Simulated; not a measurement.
TiOs (CsCl type), relaxed with LDA (plane waves, PAW): a = 3.040 Å, b = 3.040 Å, c = 3.040 Å, α = 90.00°, β = 90.00°, γ = 90.00°.

* **ΔH_f (eV/atom)**: -0.71

Task: The same phase is relaxed and computed with r²SCAN in the same code. What are the cell and these values now?

Result: a = 3.080 Å, b = 3.080 Å, c = 3.080 Å, α = 90.00°, β = 90.00°, γ = 90.00°.

* **ΔH_f (eV/atom)**: -0.81

Standing as an ambient phase not checked: TiOs, CsCl type. All cells were relaxed under the symmetry of their starts (and spin orders); stability against distortions was not tested throughout. Rows with no word on spin ran without spin polarisation. Scalar-relativistic: spin–orbit coupling is off unless named, which matters more the heavier the elements.

Potentials: the later of the program's two PAW sets.

The program is a plane-wave DFT code.

Formation energies count from the lowest solids of the elements computed at the same level, not from gases.
